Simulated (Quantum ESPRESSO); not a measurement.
## NaIO3: field gradients at the nuclei

```xyz
20
Lattice="6.3727 0.0000 0.0000 0.0000 8.0074 0.0000 0.0000 0.0000 5.7129" Properties=species:S:1:pos:R:3 pbc="T T T"
Na     0.0000     0.0000     2.8564
Na     3.1863     0.0000     0.0000
Na     3.1863     4.0037     0.0000
Na     0.0000     4.0037     2.8564
I      0.0572     2.0019     0.0646
I      6.3154     6.0056     5.6483
I      3.1291     6.0056     2.9210
I      3.2436     2.0019     2.7919
O      1.0503     3.3489     0.7792
O      5.3223     4.6585     4.9337
O      2.1360     4.6585     3.6356
O      4.2367     3.3489     2.0772
O      4.2367     0.6548     2.0772
O      2.1360     7.3527     3.6356
O      5.3223     7.3527     4.9337
O      1.0503     0.6548     0.7792
O      0.6015     2.0019     4.0564
O      5.7711     6.0056     1.6564
O      2.5848     6.0056     1.2000
O      3.7878     2.0019     4.5129
```
Geometry: a computed entry of the Materials Project; it was not checked against measured cells. It is NaIO3 in Pnma; whether this form has been observed was not checked. Stability against distortions was not tested. Forces on the atoms reach 3.19 eV/Å at this level.

Principal values are ordered |Vxx| ≤ |Vyy| ≤ |Vzz|, η = (Vxx − Vyy)/Vzz, and C_Q = eQVzz/h is given by its size. Cores are frozen. Against all-electron runs on small test molecules, this scheme's |Vzz| missed by −2 to +6 % on O. Na, I had no test against all-electron runs. Spin–orbit coupling is left out, a limit on I. Static lattice: thermal averaging is not included.

Quadrupole moments taken as inputs (sizes, barn, from the tables of PySCF and pymatgen): ²³Na 0.104, ¹²⁷I 0.696, ¹⁷O 0.0256.

**Question.** What do the calculations give at each independent site (field gradients by PBE PAW (JTH datasets; density from pw.x of a modified build of Quantum ESPRESSO, gradients reconstructed from it by a script), 30 Ha, k-mesh 4×3×4 through Γ)?

**Answer.** 
| site | site symmetry | Vzz (a.u.) | η_Q | ∣C_Q∣ (MHz) |
|---|---|---|---|---|
| Na (atoms 1, 2, 3, 4) | -1 | 0.068 | 0.37 | 1.65 (²³Na) |
| I (atoms 5, 6, 7, 8) | m | -5.938 | 0.03 | 971 (¹²⁷I) |
| O1 (atoms 9, 10, 11, 12, 13, 14, …) | 1 | 1.532 | 0.10 | 9.21 (¹⁷O) |
| O2 (atoms 17, 18, 19, 20) | m | 1.577 | 0.13 | 9.48 (¹⁷O) |
